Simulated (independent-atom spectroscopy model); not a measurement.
**Angle-resolved photoemission from 0.49 nm CoSi₂ on SrTiO₃**

Model calculation of the angle-resolved photoelectron peak ratio of a uniform film on a substrate, with effective attenuation lengths from TPP-2M inelastic mean free paths (nominal band gaps) corrected for elastic scattering by the single-scattering albedo, Dirac-Hartree-Slater cross sections, magic-angle geometry in the dipole approximation. Angles are from the surface normal. Film CoSi₂ (4.37 g/cm³) on SrTiO₃ (5.12 g/cm³), photon energy 9251.7 eV, peaks Co 1s (film) and Ti 1s (substrate).

Attenuation lengths: 2.48 nm for the film peak in the film, 6.06 nm for the substrate peak in the film and 5.83 nm in the substrate.

The ratio is R = R∞·[1 − exp(−d/(L_f cos θ))]/exp(−d/(L_s cos θ)), with L_f and L_s the first two lengths and R∞ = 1.153 the ratio of the bulk signals, which holds the third.

| emission angle (°) | film/substrate ratio |
| --- | --- |
| 0 | 0.224 |
| 10 | 0.227 |
| 20 | 0.238 |
| 30 | 0.258 |
| 40 | 0.291 |
| 45 | 0.315 |
| 50 | 0.346 |
| 55 | 0.387 |
